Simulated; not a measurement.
MnBr$_{2}$:
```
CELL_PARAMETERS angstrom
      3.86918     0.00000     0.00000
     -1.93459     3.35081     0.00000
      0.00000     0.00000     6.52140
ATOMIC_POSITIONS crystal
  Mn 0.00000 0.00000 0.00000
  Br 0.33333 0.66667 0.23125
  Br 0.66667 0.33333 0.76875
```
The run started spin-polarised and ended ferromagnetic.

Relaxed with r²SCAN. Special points in fractions of this cell's reciprocal vectors: Γ (0.000, 0.000, 0.000); M (0.500, 0.000, 0.000); K (0.333, 0.333, 0.000); A (0.000, 0.000, 0.500); L (0.500, 0.000, 0.500); H (0.333, 0.333, 0.500).

List the band energies nearest the valence-band maximum at these points for the unnamed program at the r²SCAN level (PAW).

In eV from the valence-band maximum; about four levels below and three above (degenerate sets whole), none deeper than 8.9 eV; points with the same levels are listed once.

| k | below | above |
|---|---|---|
| Γ ↑ | -1.35 -1.35 -1.29 -0.06 -0.06 | 3.61 5.41 8.43 8.43 |
| M ↑ | -2.34 -2.14 -0.36 -0.10 | 4.73 6.16 7.50 |
| K ↑ | -1.93 -1.93 -0.68 -0.68 | 5.13 8.34 8.34 |
| A ↑ | -1.40 -1.40 0.00 0.00 | 4.75 5.39 8.31 8.31 |
| L ↑ | -2.24 -2.15 -0.30 -0.23 | 4.51 5.91 7.79 |
| H ↑ | -2.02 -2.02 -0.34 -0.34 | 5.71 7.15 7.15 |
| Γ ↓ | -2.14 -2.14 -1.21 -1.21 -1.15 | 3.02 3.02 3.19 |
| M ↓ | -2.57 -2.31 -2.18 -2.07 | 2.63 3.54 3.57 |
| K ↓ | -3.43 -3.43 -2.70 -2.31 -2.31 | 3.25 3.46 3.46 |
| A ↓ | -2.10 -2.10 -1.27 -1.27 | 3.02 3.02 3.19 |
| L ↓ | -2.21 -2.17 -2.15 -2.07 | 2.64 3.53 3.58 |
| H ↓ | -3.66 -3.66 -2.92 -1.98 -1.98 | 3.30 3.43 3.43 |

Space group P-3m1 (CdI2 type). The workflow started from a Materials Project entry (that database holds measured and hypothetical structures alike); the Crystallography Open Database files this formula in space group No. 164, but the cells were not matched. Whether it is the stable phase at ambient conditions was not checked. The r²SCAN relaxation kept the symmetry of its start; its stability against distortions is not shown here. The final state is ferromagnetic, chosen from 5 collinear starts compared on coarse meshes (near-ties went to the first; the four antiferromagnetic starts ended marginally lower in energy), so it should not be taken as the ground state. Other orbital occupations within this spin state were not tried. No Hubbard U is applied. A crystal of weakly bound layers computed without a dispersion correction: the cell and the soft elastic constants depend strongly on that. Scalar-relativistic: spin–orbit coupling is off unless named, which matters more the heavier the elements.

Potentials: the later of the program's two PAW sets.
